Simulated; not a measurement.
Input file for the unnamed code:

Unnamed-code input:
```yaml
crystal:
  lattice:
    - [0.0, 2.5039714097, 2.5039714097]
    - [2.5039714097, 0.0, 2.5039714097]
    - [2.5039714097, 2.5039714097, 0.0]
  atoms:
    - { symbol: Cr, position: [0.5, 0.5, 0.5] }
    - { symbol: Cr, position: [0.75, 0.75, 0.75] }
kpoints:
  mp_grid: { grid: [14, 14, 14] }
basis: { xc_grid: 2 }
hamiltonian:
  xc: pbesol
  pseudopotentials: { paw: { folder: ./paw }, kind: paw }
scf:
  occupations: { method: gaussian, width: 0.1 }
relax:
  f_tol: 0.002
  max_steps: 60
  cell: { stress_tol: 0.015 }
output: { eigenvalues: true }
```

Output (shortened):

```
Relaxation: its limit of steps is 60 (relax.max_steps)
Pseudopotentials: kind: paw
Pseudopotential: Cr, paw, valence charge 14
Functional definition: PBEsol
Crystal: 2 atoms, lattice volume = 31.399 Å³
Basis set: ecut = 420 eV, 609 PW (Γ), exchange–correlation on 48×48×48 points (8 copies of the dense FFT grid, shifted against one another)
Bands: 18, of which v1, the nominal top of the filled ones, is band 14 counted from 1 (13 counted from 0)
Symmetry: 48 space group operations
Space group: Fd-3m (ITA 227), of the structure as read, at distance tolerance 3.2e-5 Å
k-points: 104 of 2744
PAW frozen core: Cr, regenerated for the run's functional, and the local potential with it
Initial density: superposition of atomic densities (chi_scale 0.1, normalization cell)
Initial wavefunctions: pseudopotential atomic-orbital guess
Eigensolver: davidson
Functional: x = pbesol(κ = 0.804, μ = 0.12345679012345678), c = pbesol(β = 0.046)
SCF iter   1: F=—  HF=-6694.958164 eV  |F-HF|=—  |Δ(HF+E_count)|=         —  Δρ=1.36e-1  dr2=4.52e0  ethr=3.10e-3  ⟨swp⟩=3.1  Hψ=7189  notcnv=0
all-band conjugate gradients solve this SCF's bands
preconditioner: auto → Kerker (q_TF=auto, 2.677 Å⁻¹)
SCF iter   2: F=—  HF=-6693.959757 eV  |F-HF|=—  |Δ(HF+E_count)|=   9.98e-1  Δρ=4.63e-2  dr2=5.10e-1  ethr=3.10e-3  ⟨swp⟩=2.0  Hψ=4181  notcnv=0
SCF iter   3: F=—  HF=-6693.842285 eV  |F-HF|=—  |Δ(HF+E_count)|=   1.17e-1  Δρ=1.18e-2  dr2=2.38e-2  ethr=1.82e-3  ⟨swp⟩=2.1  Hψ=2994  notcnv=0
SCF iter   4: F=—  HF=-6693.841380 eV  |F-HF|=—  |Δ(HF+E_count)|=   9.06e-4  Δρ=2.03e-3  dr2=5.24e-4  ethr=8.51e-5  ⟨swp⟩=2.0  Hψ=3058  notcnv=0
SCF iter   5: F=—  HF=-6693.841733 eV  |F-HF|=—  |Δ(HF+E_count)|=   3.54e-4  Δρ=2.56e-4  dr2=9.73e-6  ethr=1.87e-6  ⟨swp⟩=2.3  Hψ=2520  notcnv=0
SCF iter   6: F=—  HF=-6693.841736 eV  |F-HF|=—  |Δ(HF+E_count)|=   2.97e-6  Δρ=8.63e-5  dr2=2.17e-6  ethr=3.48e-8  ⟨swp⟩=2.0  Hψ=3314  notcnv=0
SCF iter   7: F=-6693.841736 eV  HF=-6693.841736 eV  |F-HF|=2.85e-9  |Δ(HF+E_count)|=   1.06e-7  Δρ=1.53e-5  dr2=6.79e-8  ethr=3.57e-10  ⟨swp⟩=3.1  Hψ=6804  notcnv=0
SCF 1 converged in 7 iterations: F = -6693.841736 eV  dr2 = 6.79e-8
relax step   1: F+E_penalty+E_count = -6693.84173603 eV  Δ(F+E_penalty+E_count) = +0.000e0 eV  max|allowed force component| = 1.480e-16 eV/Å  Δτ_max = 0.0000 Å  P = -0.015 GPa  Ω = 31.399 Å³  (7 SCF iters, dr2 threshold 1.00e-7 eV, accepted)
Crystal: 2 atoms, lattice volume = 31.399 Å³
Initial density: handed on by an earlier stage of this run
Initial wavefunctions: pseudopotential atomic-orbital guess (no wavefunctions were taken with the density)
iter 1 solved again at ethr=5.26e-8 eV; its pass at ethr=3.10e-3 eV (dr2=1.47e-5 eV) is discarded
SCF iter   1: F=—  HF=-6693.841733 eV  |F-HF|=—  |Δ(HF+E_count)|=         —  Δρ=1.53e-5  dr2=6.82e-8  ethr=5.26e-8  ⟨swp⟩=3.0  Hψ=12134  notcnv=0
preconditioner: auto → Kerker (q_TF=auto, 2.677 Å⁻¹)
SCF iter   2: F=—  HF=-6693.841736 eV  |F-HF|=—  |Δ(HF+E_count)|=   3.03e-6  Δρ=1.01e-5  dr2=3.47e-8  ethr=2.44e-10  ⟨swp⟩=1.2  Hψ=1896  notcnv=0
SCF iter   3: F=—  HF=-6693.841736 eV  |F-HF|=—  |Δ(HF+E_count)|=  7.79e-10  Δρ=1.83e-6  dr2=9.29e-10  ethr=1.24e-10  ⟨swp⟩=1.8  Hψ=2159  notcnv=0
SCF iter   4: F=—  HF=-6693.841736 eV  |F-HF|=—  |Δ(HF+E_count)|=  2.05e-10  Δρ=7.38e-7  dr2=1.53e-10  ethr=3.32e-12  ⟨swp⟩=3.0  Hψ=3402  notcnv=0
SCF iter   5: F=—  HF=-6693.841736 eV  |F-HF|=—  |Δ(HF+E_count)|=  2.18e-11  Δρ=8.20e-8  dr2=2.08e-12  ethr=1.00e-12  ⟨swp⟩=2.0  Hψ=2298  notcnv=0
SCF iter   6: F=-6693.841736 eV  HF=-6693.841736 eV  |F-HF|=0.00e0  |Δ(HF+E_count)|=  1.82e-12  Δρ=2.26e-8  dr2=9.91e-14  ethr=1.00e-12  ⟨swp⟩=4.0  Hψ=5878  notcnv=0
SCF 2 converged in 6 iterations: F = -6693.841736 eV  dr2 = 9.91e-14
relax step   2: F+E_penalty+E_count = -6693.84173604 eV  Δ(F+E_penalty+E_count) = -5.154e-9 eV  max|allowed force component| = 1.850e-17 eV/Å  Δτ_max = 0.0000 Å  P = -0.015 GPa  Ω = 31.399 Å³  stress off target by 1.47e-2 GPa  SCF on the basis re-selected at this cell (its energy is not comparable with the rows above)  (6 SCF iters)
basis re-selected at this cell: Δ(F+E_penalty+E_count) = -5.154e-9 eV, ΔP = +0.000 GPa vs the last step
the relaxation is at rest under the 48 symmetry operations that the run kept from its start: a minimum is not shown …
SCF converged after 6 iterations
Free energy (F): -6693.841736 eV
Harris-Foulkes:  -6693.841736 eV  (|F-HF|=0.00e0)
Internal energy: -6693.822916 eV  (E = F + TS)
E sigma→0 (E₀):  -6693.832326 eV
Entropy (-TS):   -0.018820 eV (-9.410 meV/atom)
Fermi energy:    12.877982 eV
--- Per-component energies (eV) ---
  E_band       = -445.057382
  E_kinetic    = 614.250263
  E_local      = -3191.432923  (includes V_loc(G=0)·N_el)
  E_nonlocal   = 96.428318
  E_hartree    = 1440.745430
  E_xc         = -227.980153
  E_vxc        = -291.297762  (∫ρ·V_xc dr)
  E_paw        = -2390.313209  (= ΣΔE_a)
  E_vpaw       = -554.497745  (= ΣTr[D̂ρ^β])
  E_aug_tail   = 0.001626  (compensation charges beyond the density's cutoff)
  E_ewald      = -3035.842269
  E_core_change = 0.319999  (= ΣΔE_core)
  E_smearing   = -0.018820  (= −TS)
  E_closure    =  0.000000  (closes the sum)
  Σ components = -6693.841736   (vs F -6693.841736, Δ=0.00e0)
  [band-id]    e_kinetic+e_local+e_nonlocal+2·e_hartree+e_vxc+e_vpaw+e_augmentation_tail = -445.057361   (vs E_band -445.057382, Δ=2.12e-5)
--- Forces (eV/Å), atoms counted from 1 ---
  atom   1  Cr     0.00000000     0.00000000     0.00000000
  atom   2  Cr     0.00000000     0.00000000     0.00000000
  max |Σ_I F_I| component: 2.22e-16 eV/Å
--- Stress (GPa, compression-positive) ---
       -0.014672       0.000000       0.000000
        0.000000      -0.014672       0.000000
        0.000000       0.000000      -0.014672
  P = ⅓ Tr σ = -0.0147 GPa (-0.147 kbar)
  The stress holds the Pulay correction. Without it, at fixed plane waves, as pw.x and ABINIT print it: P = -0.0604 GPa
  The stress includes an estimate of the error left by incomplete SCF convergence (largest component  0.0000 GPa; it does not cover the PAW one-centre terms).
--- Band table (eV; the first three rows and the last of 104) ---
  k-point 0: bands = ["-58.0079", "-57.3112", "-29.6700", "-29.6700", "-29.6700", "-28.7454", "-28.7454", "-28.7454", "7.0205", "11.1699", "11.1699", "11.7550", "11.7550", "11.7550", "13.9973", "13.9973", "13.9973", "16.1966"]
  k-point 1: bands = ["-58.0016", "-57.3179", "-29.6764", "-29.6764", "-29.6703", "-28.7460", "-28.7389", "-28.7389", "7.1247", "11.1117", "11.1117", "11.7595", "11.8478", "11.8478", "13.9086", "13.9849", "13.9849", "16.1944"]
  k-point 2: bands = ["-57.9830", "-57.3374", "-29.6937", "-29.6937", "-29.6713", "-28.7474", "-28.7212", "-28.7212", "7.4307", "11.0190", "11.0190", "11.7813", "12.0235", "12.0235", "13.6521", "13.9708", "13.9708", "16.1835"]
  k-point 103: bands = ["-57.6639", "-57.6639", "-29.9057", "-29.9057", "-29.2101", "-29.2101", "-28.5143", "-28.5143", "10.0423", "10.0423", "12.1765", "12.1765", "12.8385", "12.8385", "13.2074", "13.2074", "16.3732", "16.3732"]
  band table: 18 of 18 bands, residual norms ≤ 1.0e-3 eV
--- Relaxed structure (1 steps of the walk, 1 accepted, 1 SCFs on fresh bases) ---
  F+E_penalty+E_count = -6693.84173604 eV   max|allowed force component| = 1.850e-17 eV/Å   (the final SCF, on the basis selected at the relaxed cell)
to start a new deck from the relaxed geometry:
  cell:  # Å, volume = 31.3992 Å³
    - [0.0, 2.5039714097, 2.5039714097]
    - [2.5039714097, 0.0, 2.5039714097]
    - [2.5039714097, 2.5039714097, 0.0]
  atoms:
    - { symbol: Cr, position: [0.5, 0.5, 0.5] }
    - { symbol: Cr, position: [0.7500000000000001, 0.7500000000000001, 0.7500000000000001] }
```

Cost: very roughly 12 core-seconds on shared cores.

The start of the workflow was typed in or built on a structure type; neither database checked (COD, Materials Project) lists it. It is not the phase usual at ambient conditions (space group No. 229). Symmetry was held in the PBEsol relaxation; whether a distortion lowers the energy is not shown. The run is not spin-polarised.

Potentials: the earlier of the program's two PAW sets. The files were generated under PBE; for other functionals the program regenerates the frozen cores, and for LDA and PBEsol the local potential too.

The unnamed code is a plane-wave DFT program.
